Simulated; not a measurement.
AgI:
```
CELL_PARAMETERS angstrom
      0.00000     3.28824     3.28824
      3.28824     0.00000     3.28824
      3.28824     3.28824     0.00000
ATOMIC_POSITIONS crystal
  Ag 0.00000 0.00000 0.00000
  I  0.25000 0.25000 0.25000
```

Relaxed with r²SCAN. Special points in fractions of this cell's reciprocal vectors: Γ (0.000, 0.000, 0.000); X (0.500, 0.000, 0.500); U (0.625, 0.250, 0.625); K (0.375, 0.375, 0.750); L (0.500, 0.500, 0.500); W (0.500, 0.250, 0.750).

Problem. List the band energies nearest the valence-band maximum at these points for plane-wave PAW r²SCAN with spin–orbit coupling.

Solution. In eV from the valence-band maximum; about four levels below and three above (degenerate sets whole), none deeper than 8.9 eV; points with the same levels are listed once.

| k | below | above |
|---|---|---|
| Γ | 0.00 0.00 0.00 0.00 | 1.60 1.60 5.96 5.96 |
| X | -2.11 -2.11 -1.70 -1.70 | 3.79 3.79 4.04 4.04 |
| U | -2.14 -2.06 -1.55 -1.50 | 4.12 4.16 5.05 |
| L | -1.04 -1.04 -0.73 -0.73 | 3.04 3.04 6.49 6.49 |
| W | -2.26 -2.22 -1.73 -1.71 | 4.76 5.10 5.29 |

Space group F-43m (zinc blende). The r²SCAN relaxation kept the symmetry of its start; phonons on a q-mesh show no instability. No spin polarisation was allowed.

Potentials: the later of the program's two PAW sets.
